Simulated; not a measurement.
Given:

Starting cell, LiCa$_{2}$CuN$_{2}$ (space group P4_2/mnm):

```yaml
crystal:
  lattice:
    - [5.17069, 0.00000, 0.00000]
    - [0.00000, 5.17069, 0.00000]
    - [0.00000, 0.00000, 6.44417]
  atoms:
    - { symbol: Li, position: [0.50000, 0.50000, 0.50000] }
    - { symbol: Li, position: [0.00000, 0.00000, 0.00000] }
    - { symbol: Ca, position: [0.00000, 0.50000, 0.25000] }
    - { symbol: Ca, position: [0.00000, 0.50000, 0.75000] }
    - { symbol: Ca, position: [0.50000, 0.00000, 0.25000] }
    - { symbol: Ca, position: [0.50000, 0.00000, 0.75000] }
    - { symbol: Cu, position: [0.50000, 0.50000, 0.00000] }
    - { symbol: Cu, position: [0.00000, 0.00000, 0.50000] }
    - { symbol: N, position: [0.24807, 0.75193, 0.50000] }
    - { symbol: N, position: [0.75193, 0.24807, 0.50000] }
    - { symbol: N, position: [0.74807, 0.74807, 0.00000] }
    - { symbol: N, position: [0.25193, 0.25193, 0.00000] }
```

A phonon eigenvector at Γ is frozen into this cell: atom i moves by Q times the vector below, so Q is the largest atomic displacement, in Å. The cell is held.

```tsv
atom	x	y	z
Ca3	0.000	0.000	-0.308
Ca4	0.000	0.000	0.308
Ca5	0.000	0.000	0.308
Ca6	0.000	0.000	-0.308
N9	0.707	0.707	0.000
N10	-0.707	-0.707	0.000
N11	0.707	-0.707	0.000
N12	-0.707	0.707	0.000
```

Atoms not listed stay in place.

All values below come from LDA (plane waves to 420 eV, PAW, scalar-relativistic). k mesh 5×5×4 (Γ-centred), Fermi-Dirac smearing 0.05 eV. The energy includes the smearing's −TS. LiCa2CuN2 is run without spin polarisation. LiCa2CuN2 was relaxed with its symmetry unable to fall. This structure of LiCa2CuN2 comes from the Materials Project and wasn't matched to a measured cell, so whether it has been observed is unchecked. ΔE is measured from the undisplaced structure.

The scan covers Q from -0.180 to 0.180 Å in 13 points.

Which space group does the distorted structure have?

Pnnm (No. 58), lowered from P4_2/mnm.

Is the energy the same for equal positive and negative displacements?

Even: the same for both signs.

What is the energy change at Q = 0.180 Å?

535 meV/cell.

What harmonic wavenumber does the curvature at Q = 0 give?

345 cm⁻¹.

(For displaced atoms, the force is minus the slope of the energy, and its curvature is a force constant, which sets phonon frequencies.)
